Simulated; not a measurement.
Mg2Sn (cubic Laves (MgCu2 type), Fd-3m) at seven volumes, PBEsol in a plane-wave PAW code, scaled uniformly. One row is withheld.

```json
[
 {"V (Å³/atom)": "21.196", "P (GPa)": "4.82"},
 {"V (Å³/atom)": "21.895", "P (GPa)": "2.96"},
 {"V (Å³/atom)": "22.594", "P (GPa)": "?"},
 {"V (Å³/atom)": "23.292", "P (GPa)": "0.00"},
 {"V (Å³/atom)": "23.991", "P (GPa)": "-1.17"},
 {"V (Å³/atom)": "24.690", "P (GPa)": "-2.18"},
 {"V (Å³/atom)": "25.389", "P (GPa)": "-3.04"}
]
```

**Question.** Fit the shown pressures and predict the withheld one.

**Answer.** P = (3/2)B₀(x^(7/2) − x^(5/2))[1 + (3/4)(B′ − 4)(x − 1)] with x = (V₀/V)^(2/3). Least squares on the six rows gives V₀ = 23.292 Å³/atom, B₀ = 42.1 GPa, B′ = 4.10. At V = 22.594, x = 1.0205 and P = 1.36 GPa. The run itself gave 1.37 GPa.

The workflow started from an entry of the Crystallography Open Database (COD), which files this formula under 2 space groups. This Laves cell is hypothetical: Mg2Sn at ambient conditions has the antifluorite structure (Fm-3m), so the fitted volume and bulk modulus are not those of the real compound. Symmetry was held in the PBEsol relaxation; its stability against distortions is not shown here. The volume moved by 81 % from the start of the relaxation. Spin–orbit coupling is left out wherever it is not named.

Potentials: the later of the program's two PAW sets.
